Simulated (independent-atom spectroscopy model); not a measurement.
Simulated: refractive index n = 1 − δ + i β from Henke atomic scattering factors, independent atoms; the tables cover 30 eV to 30 keV.

The intended calculation: LiCd₃, density 7.29 g/cm³, photon energy 8047.8 eV.

Q: The run returned δ = 2.002e-06 and β = 1.926e-07. What was wrong with the input?

A: The density was typed ten times too small, and δ and β scale with it. The sound input gives δ = 2.002e-05 and β = 1.926e-06. The typed input was:

```yaml
formula: LiCd3
density: 0.729   # g/cm3
photon_energy: 8047.8   # eV
```
